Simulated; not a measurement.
NbIr:
```xyz
2
Lattice="0.0000 2.6068 2.6068 2.6068 0.0000 2.6068 2.6068 2.6068 0.0000" Properties=species:S:1:pos:R:3 pbc="T T T"
Ir     0.0000     0.0000     0.0000
Nb     2.6068     2.6068     2.6068
```

Relaxed with PBEsol. Special points in fractions of this cell's reciprocal vectors: Γ (0.000, 0.000, 0.000); X (0.500, 0.000, 0.500); U (0.625, 0.250, 0.625); K (0.375, 0.375, 0.750); L (0.500, 0.500, 0.500); W (0.500, 0.250, 0.750).

Q: List the band energies nearest the Fermi level at these points for PBEsol (plane waves, PAW).

A: In eV from the Fermi level; about four levels below and three above (degenerate sets whole), none deeper than 8.9 eV; points with the same levels are listed once.

```csv
k,below,above
Γ,-5.24 -5.24 -4.71 -4.71 -4.71,3.02 3.02 3.02
X,-3.72 -1.56 -1.56 -0.59,1.64 1.64 3.16
U,-3.94 -3.65 -3.17 -1.98,0.27 1.46 1.48
L,-1.90 -1.90 -1.19 -1.19 -0.61,1.03 1.03 3.00
W,-4.17 -2.38 -1.54 -0.48,1.28 1.28 1.60
```

Space group Fm-3m (rock salt). The start of the workflow was typed in or built on a structure type; neither database checked (COD, Materials Project) lists it. COD files the formula under space group No. 123, so this cell is another polymorph or a model. Its standing as an ambient phase is unchecked. The cell was relaxed with PBEsol under the symmetry of its start. At this level the phase is mechanically unstable. No spin polarisation was allowed. Spin–orbit coupling is left out wherever it is not named.

Potentials: the earlier of the program's two PAW sets. The files were generated under PBE; for other functionals the program regenerates the frozen cores, and for LDA and PBEsol the local potential too.
